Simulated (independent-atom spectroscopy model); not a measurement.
## Ion backscattering of CsVO₃

Material: CsVO₃, density 3.974 g/cm³ (from a DFT-relaxed cell). Simulated ion backscattering from a thin film (Rutherford cross sections with L'Ecuyer screening, mean atomic weights, no energy loss or resonances); ideal resolution, and atoms about as light as the ion give no peak.

Conditions: 1 MeV ⁴He ions, scattering angle 165°.

```
energy (keV)  assignment  relative intensity  kinematic factor  cross section (b/sr)
         366           O                 5.7            0.3659                 0.302
         734           V                17.6            0.7338                  2.78
         888          Cs               100.0            0.8883                  15.9
```

Question: How do the shares of the listed intensity compare with the atomic fractions?

Answer: Cs: 81.1 % of the intensity, 20.0 % of the atoms; V: 14.2 % of the intensity, 20.0 % of the atoms; O: 4.6 % of the intensity, 60.0 % of the atoms. The Rutherford cross section grows roughly as Z².
